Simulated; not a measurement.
## What DFT gives for IrBrO3

```xyz
10
Lattice="3.1964 0.0000 0.0000 1.5982 -5.0358 0.0000 0.0000 0.0000 -7.4388" Properties=species:S:1:pos:R:3 pbc="T T T"
Br    1.5982   -2.5145   -5.5791
Br    3.1964   -2.5213   -1.8597
Ir    0.0000    0.0000    0.0000
Ir    0.0000    0.0000   -3.7194
O     3.1964   -0.7502   -5.5791
O     1.5982   -4.2856   -1.8597
O     3.1964   -3.7600   -7.0650
O     1.5982   -1.2758   -3.3456
O     1.5982   -1.2758   -0.3738
O     3.1964   -3.7600   -4.0932
```

The numbers come from plane-wave PAW DFT: r2SCAN, no spin polarisation, 500 eV, 9×9×4 Γ-centred k points, fermi-dirac occupations (width 0.1 eV). Nothing was relaxed.

Stress: The pressure is -3.6 GPa (compression positive), so with the atoms held at these fractions the cell would first shrink; the forces are large, so a full relaxation may end otherwise. The principal stresses -6.3, -5.4, 1.0 GPa differ, so its shape would change too.
Forces: The largest is on O7 (and as large on other atoms): 2.67 eV/Å, components (0.00, -2.20, -1.52). It makes 53° with the line to a nearest neighbour, Ir3 at 2.08 Å.
Electronic structure: It is a metal, with about 8.8 states/eV a cell as the mean within 0.25 eV of the Fermi level, mostly Br p (42 %), O p (38 %) and Ir d (16 %).
Charges: Bader charges in e: Ir +1.71, Br +0.58, O -0.76. In the mean Ir gives up most and O takes most.
Contacts: Ir–O at 2.01 Å: least valence density 0.84 e/Å³ and ELF 0.23 there. Br–O at 2.38 Å: least valence density 0.37 e/Å³ and ELF 0.27 there. These are pseudo-fields; inside the PAW spheres they differ from the all-electron ones.

Origin: a known structure type with other elements, at an estimated volume, so it need not be a known compound. Caveats: many states at the Fermi level without spin polarisation, so a magnetic state may lie lower; correlation that this level lacks may open a gap in such a compound; atoms or cell far from equilibrium.

Cost: the run behind this (10 atoms in its input) took 1.7 min of wall time on one thread (processor not recorded). The program was a development build.
